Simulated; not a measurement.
## LaRuO$_{3}$: reading a single point

```
CELL_PARAMETERS angstrom
4.04364 0.00000 0.00000
0.00000 4.04364 0.00000
0.00000 0.00000 4.04364
ATOMIC_POSITIONS crystal
Ru 0.00000 0.00000 0.00000
O 0.50000 0.00000 0.00000
O 0.00000 0.50000 0.00000
O 0.00000 0.00000 0.50000
La 0.50000 0.50000 0.50000
```

Method: PBE, collinear spin; PAW, plane waves to 420 eV, 6×6×6 Γ-centred mesh, fermi-dirac occupations (width 0.1 eV), atoms fixed.

The state carries no moments; the state need not be the lowest.

Problem. Metal or insulator?

Solution. It is a metal, with about 4 states/eV a cell as the mean within 0.25 eV of the Fermi level, mostly Ru d (65 %) and O p (24 %).

Problem. What does the stress say?

Solution. The pressure is -8.4 GPa (compression positive), so with the atoms held at these fractions the cell would first shrink.

Problem. Describe some of the short contacts.

Solution. Ru–O at 2.02 Å: least valence density 0.70 e/Å³ and ELF 0.18 there. La–O at 2.86 Å: least valence density 0.16 e/Å³ and ELF 0.09 there. Both are smooth PAW fields, read partly inside the augmentation spheres.

Problem. Give the Bader charges.

Solution. Bader charges in e: La +2.05, Ru +1.47, O -1.17. In the mean La gives up most and O takes most.

Problem. What is the formation energy?

Solution. -1.92 eV an atom against the elements' usual phases (free molecules for gases, crystals otherwise, with no correction for O₂ or N₂), so it is bound against them; other compounds may still compete. Relaxing would lower it.

Origin: a known structure type with other elements, at an estimated volume, so it need not be a known compound. Caveats: correlation that this level lacks may open a gap in such a compound; an odd electron count with no moments left, so an order that this cell can't hold may lie lower; f levels without a U or exact exchange are poorly placed.

Time and hardware: the run behind this (5 atoms in its input) took 49 s of wall time on one thread (processor not recorded). The program was a development build.
